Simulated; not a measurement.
A generator proposed this cell of HfH3.

Space group R3m:H (No. 160). a = 4.089 Å, b = 4.089 Å, c = 8.620 Å, α = 90.00°, β = 90.00°, γ = 120.00°
```csv
atom,site,symmetry,x,y,z
Hf,3a,3m,0.3333,0.6667,0.2686
H,9b,.m,0.5163,0.4837,0.4365
```

Computed with an electronic-structure code, DFT PBE, scalar-relativistic, plane waves, PAW. Plane waves to 420 eV, a k mesh through Γ of 6×6×6 on the computed 4-atom cell and Gaussian smearing (0.10 eV); no spin polarisation.

Formation energies are uncorrected and refer to the elements' standard structures at the same level (H₂ as a molecule).

Question: What does a single point on this coarse mesh give?

Answer: The pressure is -15.6 GPa (the mean over three directions, positive in compression), the largest force is 1.64 eV/Å, and the energy is +0.17 eV/atom against the elements. The shortest distance is 1.84 Å.

Question: Is it a good guess?

Answer: A rough one: relaxing gains about 0.34 eV/atom (the start's value is from the coarse mesh, so the gain is rough) in 13 ionic steps and ends at −0.18 eV/atom on the finer mesh. The symmetry stays R3m (No. 160). The volume per atom shrinks by 23.7 %, from 10.4 to 7.9 Å³. The shortest distance goes from 1.84 Å (H–H) to 1.92 Å (H–H). The ratio c/a of the conventional cell changes by a factor of 0.86. Conventional cell: a = 3.925 Å, c = 7.135 Å. Around Hf lie 3 H at 1.98 Å and 6 H at 2.11 Å; H is surrounded by 4 H at 1.92–2.01 Å, 1 Hf at 1.98 Å and 2 Hf at 2.11 Å.

The last run used an 18×18×18 mesh for its 4-atom cell and Gaussian smearing of 0.10 eV. Spin–orbit coupling, which can matter for Hf, is left out. The cell is a metal run without spin; a magnetic state may lie lower. With hydrogen, zero-point motion can shift formation energies by some tens of meV/atom. The relaxation can't lower the symmetry of the start, and the grade says only how near the guess is to its own end. Symmetry constrained the relaxation, so the result can be a saddle point.

Wall times with 4 atoms in the input, where recorded: PBE single point, 2.7 s; PBE cell relaxation (2 runs), 27 s to 3.6 min each. They ran on one thread of Arm Neoverse V1. Launch command: `dft run input.yaml --threads 1 --pin off --max-ram 2560MiB --backend cpu --events-out ev --progress --plain --runs-dir out`. Each time covers all that its run computed. The hosts were shared, so the times are rough. The program was a development build.
